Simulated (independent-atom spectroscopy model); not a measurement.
Calculated for a thin film: kinematic factor at the mean atomic weight, Rutherford cross section in the laboratory frame with L'Ecuyer screening, area = atoms × cross section. Energy loss, isotope splitting and nuclear resonances are left out, resolution is ideal, and atoms about as light as the ion give no peak. Conditions: 2 MeV ⁴He ions, scattering angle 120°.

Q: Which composition gives this spectrum?

```
energy (keV)  relative intensity
         927                 2.7
        1555                 2.9
        1870                46.4
        1887               100.0
```

In this model the signal per atom, relative to the largest, is 0.00900 for the peak at 927, 0.0725 for the peak at 1555, 0.773 for the peak at 1870, 1.00 for the peak at 1887.

A. HfTi₄Pb₅O₁₅
B. Hf₃Ti₂Pb₅O₁₅
C. HfTiPb₂O₆
D. Hf₂Ti₂Pb₆O₁₃

A: B. Assignments: 927 O, 1555 Ti, 1870 Hf, 1887 Pb. Intensity over signal per atom gives O 2.7/0.00900 ≈ 300, Ti 2.9/0.0725 ≈ 40, Hf 46.4/0.773 ≈ 60, Pb 100.0/1.00 ≈ 100, in the ratio 15 : 2 : 3 : 5.
